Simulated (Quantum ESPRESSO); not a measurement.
```yaml
crystal:
  lattice:
    - [1.66043, 0.95865, 4.66681]
    - [-1.66043, 0.95865, 4.66681]
    - [0.00000, -1.91730, 4.66681]
  atoms:
    - { symbol: Li, position: [0.00677, 0.00677, 0.00677] }
    - { symbol: C, position: [0.49710, 0.49710, 0.49710] }
    - { symbol: N, position: [0.41206, 0.41206, 0.41206] }
    - { symbol: O, position: [0.58409, 0.58409, 0.58409] }
```
The cell was made here from a computed Materials Project entry: strained by -2 % along the unique axis and by +1 % across it, atoms relaxed (PBE without dispersion, pw.x of a modified build of Quantum ESPRESSO, symmetry kept). The parent is LiCNO in R3m; whether this form has been observed was not checked. Stability against distortions was not tested.

A lattice sum over point charges, one formal value an element (Li +1, C +4, N -3, O -2), with no Sternheimer factor, costs far less than a self-consistent run. Taken along the main axis of each site's self-consistent tensor, it gives:

| site | V along that axis, point charges (a.u.) |
|---|---|
| C (atom 2) | -0.880 |
| N (atom 3) | 0.659 |
| O (atom 4) | 0.581 |

Task: How do the values of the PAW reconstruction of the field gradient on a scalar-relativistic PBE ground state (Quantum ESPRESSO, JTH datasets) compare?

Result: 
```
site  Vzz, PAW (a.u.)  PAW over point charges
----  ---------------  ----------------------
C              -0.473                     0.5
N              -0.128                    -0.2
O               1.101                     1.9
```
Along that axis the sign differs on N.  Cores are frozen. Against all-electron runs on small test molecules, this scheme's |Vzz| missed by +9 % on C, under 1 % on N, −2 to +6 % on O.
